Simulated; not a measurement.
### Question
AlCl$_{3}$ in space group C2/m (No. 12; Al on 4g, Cl on 4i, Cl on 8j) is relaxed with DFT-LDA with PAW potentials. What lattice parameters of the conventional cell result?

### Answer
a = 5.845 Å, b = 10.117 Å, c = 5.989 Å, β = 108.4°.

### Question
Give the free coordinates with the occupied sites.

### Answer
In one choice of origin and axes:

| atom | site | symmetry | x | y | z |
|---|---|---|---|---|---|
| Al | 4g | 2 | 0.0000 | 0.1666 | 0.0000 |
| Cl | 4i | m | 0.2191 | 0.0000 | 0.2332 |
| Cl | 8j | 1 | 0.2521 | 0.3227 | 0.2312 |

### Question
Is it a metal or does it have a gap at this level?

### Answer
A gap of 4.91 eV, indirect.

The first step of the workflow began from a Materials Project structure, measured or hypothetical; the Crystallography Open Database files this formula in space group No. 12, but the cells were not matched. Its standing as an ambient phase is unchecked. The cell was relaxed with LDA under the symmetry of its start; whether a distortion lowers the energy is not shown. A crystal of weakly bound layers computed without a dispersion correction: the cell and the soft elastic constants depend strongly on that.

Potentials: the earlier of the program's two PAW sets. The files were generated under PBE; for other functionals the program regenerates the frozen cores, and for LDA and PBEsol the local potential too.
